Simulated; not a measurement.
SnPbS2:
```
SnPbS2
1.0
    2.05793     1.18815     6.72447
   -2.05793     1.18815     6.72447
    0.00000    -2.37629     6.72447
Sn Pb S
1 1 2
Direct
  0.50000   0.50000   0.50000
  0.00000   0.00000   0.00000
  0.24702   0.24702   0.24702
  0.75298   0.75298   0.75298
```

Relaxed with PBEsol. Special points in fractions of this cell's reciprocal vectors: Γ (0.000, 0.000, 0.000); T (0.500, 0.500, 0.500); H2 (0.813, 0.187, 0.500); H0 (0.500, -0.187, 0.187); L (0.500, 0.000, 0.000); S0 (0.344, -0.344, 0.000); S2 (0.656, 0.000, 0.344); F (0.500, 0.000, 0.500).

List the band energies nearest the Fermi level at these points for DFT-PBEsol with spin–orbit coupling with PAW potentials.

In eV from the Fermi level; about four levels below and three above (degenerate sets whole), none deeper than 8.9 eV; points with the same levels are listed once.

```json
[
 {"k": "Γ", "below": "-2.22 -2.22 -0.20 -0.20", "above": "0.32 0.32 1.20 1.20"},
 {"k": "T", "below": "-1.27 -1.27 -1.19 -1.19", "above": "1.69 1.69 1.81 1.81"},
 {"k": "H2", "below": "-2.12 -2.12 -1.49 -1.49", "above": "1.79 1.79 2.29 2.29"},
 {"k": "L", "below": "-2.58 -2.58 -2.13 -2.13", "above": "2.24 2.24 2.59 2.59"},
 {"k": "S0", "below": "-2.30 -2.30 -1.02 -1.02", "above": "1.28 1.28 2.51 2.51"},
 {"k": "F", "below": "-2.21 -2.21 -0.22 -0.22", "above": "0.34 0.34 1.22 1.22"}
]
```

Space group R-3m. The workflow started from a Materials Project entry (that database holds measured and hypothetical structures alike); the Crystallography Open Database copy checked does not list it. With Sn and Pb taken as one species the cell has the higher symmetry Fm-3m, so it may be an ordered model of a mixed-site phase. Whether it is the stable phase at ambient conditions was not checked. The PBEsol relaxation kept the symmetry of its start; of distortions, only those at the zone centre were tested. On the 9×9×9 mesh the bands leave a gap of 0.37 eV; the zero of energy lies inside it, and its exact place there carries no physical meaning.

Potentials: the later of the program's two PAW sets.
